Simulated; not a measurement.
MgTe:
```yaml
crystal:
  lattice:
    - [4.57661, 0.00000, 0.00000]
    - [-2.28831, 3.96346, 0.00000]
    - [0.00000, 0.00000, 7.45604]
  atoms:
    - { symbol: Mg, position: [0.66667, 0.33333, 0.00068] }
    - { symbol: Mg, position: [0.33333, 0.66667, 0.50068] }
    - { symbol: Te, position: [0.66667, 0.33333, 0.62452] }
    - { symbol: Te, position: [0.33333, 0.66667, 0.12452] }
```

Relaxed with r²SCAN.

### Question
Give the Bader charges and basin volumes of the independent atoms, DFT-r²SCAN with PAW potentials.

### Answer


```
atom  Bader charge (e)  Bader volume (Å³)
----  ----------------  -----------------
Mg1              +1.61                7.7
Te3              -1.61               59.8
```

Space group P6_3mc (wurtzite). The r²SCAN relaxation kept the symmetry of its start. Scalar-relativistic: spin–orbit coupling is off unless named, which matters more the heavier the elements.

Potentials: the later of the program's two PAW sets.
